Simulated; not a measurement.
YCo3B2:
```
CELL_PARAMETERS angstrom
      5.01343     0.00000     0.00000
     -2.50672     4.34176     0.00000
      0.00000     0.00000     3.00017
ATOMIC_POSITIONS crystal
  Co 0.50000 0.00000 0.50000
  Co 0.50000 0.50000 0.50000
  Co 0.00000 0.50000 0.50000
  Y  0.00000 0.00000 0.00000
  B  0.33333 0.66667 0.00000
  B  0.66667 0.33333 0.00000
```

Relaxed with PBE. Special points in fractions of this cell's reciprocal vectors: Γ (0.000, 0.000, 0.000); M (0.500, 0.000, 0.000); K (0.333, 0.333, 0.000); A (0.000, 0.000, 0.500); L (0.500, 0.000, 0.500); H (0.333, 0.333, 0.500).

Problem. List the band energies nearest the Fermi level at these points for the unnamed program at the PBE level (PAW).

Solution. In eV from the Fermi level; about four levels below and three above (degenerate sets whole), none deeper than 8.9 eV; points with the same levels are listed once.

```
k                                below                above
-  -----------------------------------  -------------------
Γ        -0.60 -0.60 -0.53 -0.53 -0.34       0.53 1.33 1.46
M              -1.08 -1.08 -0.57 -0.45       0.81 1.31 1.57
K              -0.92 -0.84 -0.84 -0.41       0.83 1.44 1.44
A              -0.51 -0.51 -0.19 -0.19  0.55 4.07 5.75 5.75
L              -0.58 -0.53 -0.26 -0.17       0.04 1.42 2.64
H  -0.88 -0.88 -0.88 -0.44 -0.44 -0.33  0.17 1.61 3.32 3.32
```

Space group P6/mmm. The workflow started from an entry of the Crystallography Open Database (COD). Its standing as an ambient phase is unchecked. The PBE relaxation kept the symmetry of its start; whether a distortion lowers the energy is not shown. The workflow began spin-polarised and lost its moments. Scalar-relativistic: spin–orbit coupling is off unless named, which matters more the heavier the elements.

Potentials: the later of the program's two PAW sets.
